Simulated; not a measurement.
MnPt:
```
MnPt
1.0
    3.89233     0.00000     0.00000
    0.00000     3.89233     0.00000
    0.00000     0.00000     3.68345
Mn Pt
2 2
Direct
  0.00000   0.00000   0.00000
  0.50000   0.50000   0.00000
  0.50000   0.00000   0.50000
  0.00000   0.50000   0.50000
```
The run is spin-polarised; directions of the spins, atom by atom: ↑ ↓ 0 0.

Relaxed with PBEsol. Special points in fractions of this cell's reciprocal vectors: Γ (0.000, 0.000, 0.000); X (0.000, 0.500, 0.000); M (0.500, 0.500, 0.000); Z (0.000, 0.000, 0.500); R (0.000, 0.500, 0.500); A (0.500, 0.500, 0.500).

Problem. List the band energies nearest the Fermi level at these points for the unnamed program at the PBEsol level (PAW).

Solution. In eV from the Fermi level; about four levels below and three above (degenerate sets whole), none deeper than 8.9 eV; points with the same levels are listed once.

```csv
k,below,above
Γ ↑,-1.67 -0.78 -0.46 -0.46,0.09 0.98 0.98
X ↑,-2.37 -2.36 -1.56 -0.47,0.20 0.20 0.60
M ↑,-2.77 -2.15 -2.14 -2.02,0.18 0.18 0.55
Z ↑,-2.21 -1.33 -0.19 -0.19,0.09 0.27 0.87
R ↑,-2.65 -2.10 -2.10 -2.03,0.45 0.59 0.61
A ↑,-0.80 -0.72 -0.72 -0.67,1.05 1.05 1.09
```

Space group P4/mmm (L1₀ or tetragonal B2). The start of the workflow was typed in or built on a structure type; the Crystallography Open Database files this formula in space group No. 123, but the cells were not matched. Its standing as an ambient phase is unchecked. The cell was relaxed with PBEsol under the symmetry of its start, as lowered by the spin order; whether a distortion lowers the energy is not shown. Magnetic state: antiferromagnetic, chosen from 5 collinear starts compared on coarse meshes (ties went to the first, and starts can fall back to one state), not a proven ground state. Point labels and valley counts follow the cell and symmetry of the run, lower than the named group. Spin–orbit coupling is left out wherever it is not named.

Potentials: the earlier of the program's two PAW sets. The files were generated under PBE; for other functionals the program regenerates the frozen cores, and for LDA and PBEsol the local potential too.
